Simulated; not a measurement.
hypothetical Ag (simple cubic)

```yaml
crystal:
  lattice:
    - [5.36915, 0.00000, 0.00000]
    - [0.00000, 2.68457, 0.00000]
    - [0.00000, 0.00000, 2.68457]
  atoms:
    - { symbol: Ag, position: [0.00000, 0.00000, 0.00000] }
    - { symbol: Ag, position: [0.50000, 0.00000, 0.00000] }
```

The atoms move by Q₁u₁ + Q₂u₂, where u₁ and u₂ are phonon patterns at X = (0.5, 0.0, 0.0) with harmonic wavenumbers 51i cm⁻¹ and 187 cm⁻¹; the cell is fixed. The undisplaced cell, held in its symmetry, isn't the lowest point of the map. (q is in reciprocal vectors of the primitive cell; the cell shown is doubled to hold the pattern.)

| atom | u₁ | u₂ |
|---|---|---|
| Ag1 | (0.000, 0.000, -1.000) | (1.000, 0.000, 0.000) |
| Ag2 | (0.000, 0.000, 1.000) | (-1.000, 0.000, 0.000) |

Computed with PBEsol (plane waves to 420 eV, PAW, scalar-relativistic). k mesh 7×14×14 (Γ-centred), Fermi-Dirac smearing 0.05 eV. The energy includes the smearing's −TS. With partly filled bands, energies and forces of such displacements shift with the k mesh and the smearing. Ag was placed on the given prototype; in this space group it isn't among the measured cells at hand, so it is a hypothetical phase, unless it forms under other conditions; the measured ambient cells at hand have space group No. 225. Ag was relaxed with its symmetry unable to fall. The last digit holds for this mesh only.

Changes of ΔE (eV/cell) from the point Q₁ = 0.000 Å, Q₂ = 0.000 Å when one coordinate moves alone (two changes are said to add if the coupling is within 5 % of the smaller one, nearly so within 20 %):

```tsv
point	change
Q₁ = 0.000 Å, Q₂ = -0.090 Å	0.1182
Q₁ = 0.000 Å, Q₂ = -0.060 Å	0.0509
Q₁ = 0.000 Å, Q₂ = -0.030 Å	0.0125
Q₁ = -0.594 Å, Q₂ = 0.000 Å	-0.1663
Q₁ = -0.396 Å, Q₂ = 0.000 Å	-0.1130
Q₁ = -0.198 Å, Q₂ = 0.000 Å	-0.0373
Q₁ = 0.198 Å, Q₂ = 0.000 Å	-0.0373
Q₁ = 0.396 Å, Q₂ = 0.000 Å	-0.1130
Q₁ = 0.594 Å, Q₂ = 0.000 Å	-0.1663
Q₁ = 0.000 Å, Q₂ = 0.030 Å	0.0125
Q₁ = 0.000 Å, Q₂ = 0.060 Å	0.0509
Q₁ = 0.000 Å, Q₂ = 0.090 Å	0.1182
```

Q: Do the two effects add at Q₁ = 0.396 Å, Q₂ = -0.060 Å? Give the computed change.

A: The sum of the single changes is -0.1130 + (0.0509) = -0.0621; the calculation gives -0.0863, so the coupling contributes -0.0242 (over 20 % of the smaller single change, not additive).

Q: What is the change at Q₁ = 0.198 Å, Q₂ = -0.060 Å, where both move, and how far is it from the sum?

A: The sum of the single changes is -0.0373 + (0.0509) = 0.0136; the calculation gives 0.0057, so the coupling contributes -0.0079 (over 20 % of the smaller single change, not additive).

Q: What is the change at Q₁ = -0.396 Å, Q₂ = -0.030 Å, where both move, and how far is it from the sum?

A: The sum of the single changes is -0.1130 + (0.0125) = -0.1005; the calculation gives -0.1065, so the coupling contributes -0.0060 (over 20 % of the smaller single change, not additive).

(For displaced atoms, the force is minus the slope of the energy, and its curvature is a force constant, which sets phonon frequencies.)
